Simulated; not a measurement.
Data:

EuB$_{2}$Rh$_{3}$:
```
EuB2Rh3
1.0
    5.56258     0.00000     0.00000
   -2.78129     4.81734     0.00000
    0.00000     0.00000     2.91631
Eu Rh B
1 3 2
Cartesian
  0.00000   0.00000   0.00000
  2.78129   0.00000   1.45816
  1.39065   2.40867   1.45816
 -1.39065   2.40867   1.45816
  0.00000   3.21156   0.00000
  2.78129   1.60578   0.00000
```
The run is spin-polarised, in the one order tried: ferromagnetic.

This is the PBEsol-relaxed structure.

### Question
All from the unnamed program at the PBEsol level (PAW), unless another level is named. Estimate the Bader charges.

### Answer
Eu +1.21, Rh -0.40, B -0.01 e.

Space group P6/mmm. The workflow started from an entry of the Crystallography Open Database (COD). Whether it is the stable phase at ambient conditions was not checked. The cell was relaxed with PBEsol under the symmetry of its start; its stability against distortions is not shown here. The final state is ferromagnetic, the only order run, not a proven ground state. Caveat: open 4f shells can settle in a state that is not the lowest. No Hubbard U is applied. Scalar-relativistic: spin–orbit coupling is off unless named, which matters more the heavier the elements.

Potentials: the later of the program's two PAW sets.
